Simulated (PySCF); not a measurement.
A molecule has these computed properties:

orbital gap (ωB97X/def2-TZVPD, PySCF; gas phase, geometry ωB97X-D3(BJ)/def2-TZVP): 12.97 eV
highest occupied level (CAM-B3LYP/def2-TZVPD, PySCF; gas phase, geometry ωB97X-D3(BJ)/def2-TZVP): -18.53 eV
orbital gap (CAM-B3LYP/def2-TZVPD, PySCF; gas phase, geometry ωB97X-D3(BJ)/def2-TZVP): 10.84 eV
mean static polarisability (ωB97X/def2-TZVPD, PySCF; gas phase, geometry ωB97X-D3(BJ)/def2-TZVP): 23.9 bohr³
mean static polarisability (PBE/def2-TZVPD, PySCF; gas phase, geometry PBE0-D3(BJ)/def2-TZVP): 24.7 bohr³
highest occupied level (ωB97X/def2-TZVPD, PySCF; gas phase, geometry PBE0-D3(BJ)/def2-TZVP): -19.55 eV
orbital gap (PBE/def2-TZVPD, PySCF; gas phase, geometry PBE0-D3(BJ)/def2-TZVP): 5.87 eV
highest occupied level (PBE/def2-TZVPD, PySCF; gas phase, geometry PBE0-D3(BJ)/def2-TZVP): -15.48 eV
mean static polarisability (CAM-B3LYP/def2-TZVPD, PySCF; gas phase, geometry ωB97X-D3(BJ)/def2-TZVP): 23.9 bohr³

Task: To which candidate do these values belong?
(A) CH6Ge (SMILES [CH3][GeH3])
(B) HGeO+ (SMILES [OH+]=[Ge])
(C) H4HfO2 (SMILES [OH][HfH2][OH])
(D) O2Zr (SMILES [O]=[Zr]=[O])

Result: B, HGeO+ (SMILES [OH+]=[Ge]). The others differ: CH6Ge (SMILES [CH3][GeH3]) has mean static polarisability 46.9 bohr³ (ωB97X/def2-TZVPD, PySCF; gas phase, geometry B3LYP-D3(BJ)/def2-TZVP) and highest occupied level -11.27 eV (ωB97X/def2-TZVPD, PySCF; gas phase, geometry B3LYP-D3(BJ)/def2-TZVP); H4HfO2 (SMILES [OH][HfH2][OH]) has highest occupied level -6.33 eV (PBE/def2-TZVPD, PySCF) and highest occupied level -10.18 eV (ωB97X/def2-TZVPD, PySCF); O2Zr (SMILES [O]=[Zr]=[O]) has orbital gap 1.75 eV (PBE/def2-TZVPD, PySCF; gas phase, geometry B3LYP-D3(BJ)/def2-TZVP) and highest occupied level -5.38 eV (PBE/def2-TZVPD, PySCF; gas phase, geometry B3LYP-D3(BJ)/def2-TZVP).
